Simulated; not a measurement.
The cell whose phonons are given is a generated cell of Au: the first start was made by placing the elements on the sites of a structure type, and the end was not matched to a known phase here, so it may be hypothetical. Known forms of Au include space group No. 225.

Phonons of a relaxed structure of Au by density-functional perturbation theory (low response-accuracy setting, no LO–TO term) at Γ and zone-boundary points with q components 0 or ½ of the primitive reciprocal vectors. The numbers are results of PBE (plane waves to 420 eV, PAW, scalar-relativistic), not measurements. Γ-centred k-mesh 20×20×16, Fermi–Dirac smearing 0.05 eV. The values are rounded to 5 cm⁻¹; in metals and narrow-gap cells they move by 10 % and more with mesh and smearing.

```yaml
crystal:
  lattice:
    - [2.82142, 0.00000, 0.00000]
    - [-1.41071, 2.44342, 0.00000]
    - [0.00000, 0.00000, 2.80620]
  atoms:
    - { symbol: Au, position: [0.00000, 0.00000, 0.00000] }
```

Space group P6/mmm (No. 191), AFLOW prototype A_hP1_191_a (A_f, as in Sn).

```
q            wavenumbers (cm⁻¹; i marks imaginary)
-----------  -------------------------------------
Γ                                           0 (×3)
M (½, 0, 0)                            20, 75, 155
A (0, 0, ½)                          10i (×2), 140
L (½, 0, ½)                           75, 125, 150
```

The softest mode is slightly imaginary, 8i cm⁻¹, within the 15i cm⁻¹ that we allow for numerical noise: the structure is at the edge of an instability, and these data cannot settle on which side. Other wavevectors were not sampled.

No spin polarisation in the result.
